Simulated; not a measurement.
AlN (rock salt), relaxed with PBE (plane waves, PAW): a = b = c = 4.0705 Å, α = β = γ = 90.00°.

| Property | Result |
|---|---|
| gap (eV) | 4.44 |
| ΔH_f (eV/atom) | -1.19 |
| B₀ by P(V) fit (GPa) | 251 |
| electron conductivity mass (mₑ) | 0.39 |

The same phase is relaxed and computed with PBEsol in the same code. What are the cell and these values now?

a = 4.045 Å, b = 4.045 Å, c = 4.045 Å, α = 90.00°, β = 90.00°, γ = 90.00°.

* **gap (eV)**: 4.55
* **ΔH_f (eV/atom)**: -1.36
* **B₀ by P(V) fit (GPa)**: 263
* **electron conductivity mass (mₑ)**: 0.39

Not the usual ambient phase: AlN, rock salt. All cells were relaxed under the symmetry of their starts (and spin orders); stability against distortions was not tested throughout.

Potentials: the later of the program's two PAW sets.

The program is a plane-wave DFT code.

Formation energies count from the lowest solids of the elements computed at the same level, not from gases.
